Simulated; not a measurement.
A starting guess for La:

```xyz
4
Lattice="3.7700 0.0000 0.0000 -1.8850 3.2649 0.0000 0.0000 0.0000 12.1300" Properties=species:S:1:pos:R:3 pbc="T T T"
La     0.0000     0.0000     0.0000
La     0.0000     0.0000     6.0650
La     0.0000     2.1766     3.0325
La     1.8850     1.0883     9.0975
```

What pressure does the unnamed program at the PBEsol level (PAW) find here?

-2.1 GPa.

Cell and atoms are relaxed under the start's symmetry. What changes?

The volume shrinks by 8.7 % and the energy changes by -22 meV/atom; space group P6_3/mmc. Structure at the end of this first relaxation, on a coarse k-mesh:
```xyz
4
Lattice="3.6668 0.0000 0.0000 -1.8334 3.1755 0.0000 0.0000 0.0000 11.7123" Properties=species:S:1:pos:R:3 pbc="T T T"
La     0.0000     0.0000     0.0000
La     0.0000     0.0000     5.8561
La     0.0000     2.1170     2.9281
La     1.8334     1.0585     8.7842
```

The PBEsol relaxation kept the symmetry of its start. Spin–orbit coupling is left out wherever it is not named.

Potentials: the earlier of the program's two PAW sets. The files were generated under PBE; for other functionals the program regenerates the frozen cores, and for LDA and PBEsol the local potential too.
